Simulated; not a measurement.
Each is relaxed and computed with DFT-PBEsol with PAW potentials. Which is the only metal?
A. SiGeC2, P-4m2 (Si on 1a, C on 2g, Ge on 1c)
B. BeSnN2, R-3m (Sn on 3b, Be on 3a, N on 6c)
C. SnC, wurtzite
D. SnGe3, P-4m2 (Ge on 2g, Ge on 1a, Sn on 1c)

D, SnGe3, P-4m2 (Ge on 2g, Ge on 1a, Sn on 1c). SnGe3: metal; SiGeC2: gap 1.38 eV (indirect); BeSnN2: gap 1.32 eV (indirect); SnC: gap 0.96 eV (direct). Typed or built starts, not in the databases checked: SnGe3, P-4m2 (Ge on 2g, Ge on 1a, Sn on 1c); SiGeC2, P-4m2 (Si on 1a, C on 2g, Ge on 1c); BeSnN2, R-3m (Sn on 3b, Be on 3a, N on 6c); SnC, wurtzite. All cells were relaxed under the symmetry of their starts (and spin orders); stability against distortions was not tested throughout. Spin–orbit coupling is left out wherever it is not named.

Potentials: the earlier of the program's two PAW sets. The files were generated under PBE; for other functionals the program regenerates the frozen cores, and for LDA and PBEsol the local potential too.
